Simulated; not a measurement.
ReB$_{2}$:
```cif
data_B4Re2
_chemical_formula_sum 'Re2 B4'
_space_group_name_H-M_alt 'P63/mmc'
_space_group_IT_number 194
_space_group_name_Hall '-P 6c 2c'
_cell_length_a 2.91023
_cell_length_b 2.91023
_cell_length_c 7.49635
_cell_angle_alpha 90.000
_cell_angle_beta 90.000
_cell_angle_gamma 120.000
loop_
_atom_site_label
_atom_site_type_symbol
_atom_site_symmetry_multiplicity
_atom_site_Wyckoff_symbol
_atom_site_fract_x
_atom_site_fract_y
_atom_site_fract_z
_atom_site_occupancy
Re1 Re 2 c 0.33333 0.66667 0.25000 1
B1 B 4 f 0.66667 0.33333 0.04765 1
```

Relaxed at zero pressure with DFT-PBE with PAW potentials.

The volume is lowered by 3 % and shape and atoms relax at that volume. What pressure results, and how do the axes share the change?

10.7 GPa; a -1.2 %, b -1.2 %, c -0.7 %; the energy rises by 9 meV/atom.

Give the new structure.


Space group P6₃/mmc (No. 194); a = 2.8764 Å, b = 2.8764 Å, c = 7.4435 Å, α = 90.00°, β = 90.00°, γ = 120.00°

| atom | site | symmetry | x | y | z |
|---|---|---|---|---|---|
| Re | 2c | -6m2 | 0.3333 | 0.6667 | 0.2500 |
| B | 4f | 3m. | 0.6667 | 0.3333 | 0.0476 |

The phase is kept; no other phase was compared at this pressure.

Space group P6_3/mmc. The first step of the workflow began from a Materials Project structure, measured or hypothetical; the Crystallography Open Database files this formula in space group No. 194, but the cells were not matched. Whether it is the stable phase at ambient conditions was not checked. Symmetry was held in the PBE relaxation; of distortions, only those at the zone centre were tested. The run is not spin-polarised. Scalar-relativistic: spin–orbit coupling is off unless named, which matters more the heavier the elements.

Potentials: the later of the program's two PAW sets.
